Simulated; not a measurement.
BeMo$_{2}$ (cubic Laves (MgCu2 type)), relaxed with PBE (plane waves, PAW): a = b = c = 7.239 Å, α = β = γ = 90.00°.

```
Property              Result
--------------------  ------
ΔH_f (eV/atom)          0.83
B₀ by P(V) fit (GPa)     164
```

Task: The same phase is relaxed and computed with r²SCAN in the same code. What are the cell and these values now?

Result: a = b = c = 7.212 Å, α = β = γ = 90.00°.

* **ΔH_f (eV/atom)**: 0.86
* **B₀ by P(V) fit (GPa)**: 170

Constructed cells (a structure type filled with these elements, in neither database checked): BeMo2, cubic Laves (MgCu2 type). All cells were relaxed under the symmetry of their starts (and spin orders); stability against distortions was not tested throughout. Named crystals with no word on spin ran without spin polarisation. Scalar-relativistic: spin–orbit coupling is off unless named, which matters more the heavier the elements.

Potentials: the earlier of the program's two PAW sets. The files were generated under PBE; for other functionals the program regenerates the frozen cores, and for LDA and PBEsol the local potential too.

The program is a plane-wave DFT code.

Formation energies count from the lowest solids of the elements computed at the same level, not from gases.
